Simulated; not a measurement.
Heat capacity near absolute zero

Candidates compared on computed values. A cold calorimeter or bolometer resolves small energies when its absorber holds little heat, and in an insulator that falls as (T/Θ)³.

Si serves as the reference. A cube of 5 mm edge at 1 K; all rows have a gap at this level.

**Data**

Levels of theory: Debye temperature: PBE, elastic tensor, Hill average; volume per atom, density: PBE, relaxed cell.

Model: C per volume = 1944 J/(K·mol)(T/Θ)³/(0.6022 V) = 3228 (T/Θ)³/V; thermodynamic noise = √(k_B T² C_total); relative noise = noise/noise_ref.

| crystal | Debye temperature (K) | V (Å³/atom) | density (g/cm³) | C (J/K per cm³) | noise (eV) | noise (relative) |
|---|---|---|---|---|---|---|
| Si (diamond type), reference | 630 | 20.46 | 2.28 | 6.310e-7 | 6514 | 1.00 |
| ZnTe (zinc blende) | 219 | 29.49 | 5.43 | 1.042e-5 | 26470 | 4.1 |
| AlN (zinc blende) | 919 | 10.67 | 3.19 | 3.898e-7 | 5120 | 0.79 |
| CdS (zinc blende) | 220 | 26.02 | 4.61 | 1.165e-5 | 28000 | 4.3 |

Runs started from generated or typed cells of the structure named: Si; ZnTe; AlN; CdS. Over 15 meV/atom above the lowest phase of their formula at hand: AlN (24 meV/atom, r²SCAN). Spin–orbit coupling is left out unless named.

**Worked example**

Worked for AlN:

- C = 3228 × (1/919)³/10.67 = 3.898e-7 J/K per cm³
- noise: 1 × √(1.3806×10⁻²³ × 3.898e-7 × 0.125)/1.602×10⁻¹⁹ = 5120 eV
- relative noise: 5120/6514 = 0.79

**Result**

In order of relative noise, lowest first: AlN (0.79 ± 0.072), Si (1.00 ± 0.092), ZnTe (4.1 ± 0.37) ≈ CdS (4.3 ± 0.40). The ± follows from allowances picked for this note (Debye temperature 6 %, volume per atom 4 %), carried to first order and added in quadrature, each row's own inputs moving alone; ≈ joins neighbours closer than their two ± added in quadrature. 1 of the 3 others clearly beat the reference on this figure.

Pareto front for low relative noise and high density: AlN (0.79, 3.19); ZnTe (4.1, 5.43). The reference is off the front.

**Caveats**

Θ comes from averaged elastic constants. Free carriers, two-level defects, nuclear spins and metal films add heat capacity that the Debye law lacks. Where several phases of a formula are at hand, those over 0.1 eV/atom above the lowest were not drawn (by r²SCAN where it compared them, else by the largest value; a layered or molecular lowest phase counts only with a dispersion term); other phases could lie lower still. The rows are a sample and no shortlist: familiar crystals first, some related and some not, whatever their agreement with measurement; tables with many equal figures were not kept. Limits of the draw: gap over 1 eV but for Si, Ge and GaAs, no magnets; for moduli and speeds, an anisotropy index under 2.5, no layered crystals; no unfamiliar magnets, and cubic perovskites only if shown or known to be stable. As a rule kept out of such tables: 4f compounds, open-shell compounds run without a Hubbard term, cells found unstable in the tests at hand, cells close to a higher symmetry, and runs set to a pressure or over 12 % in volume from the crystal's fullest run.
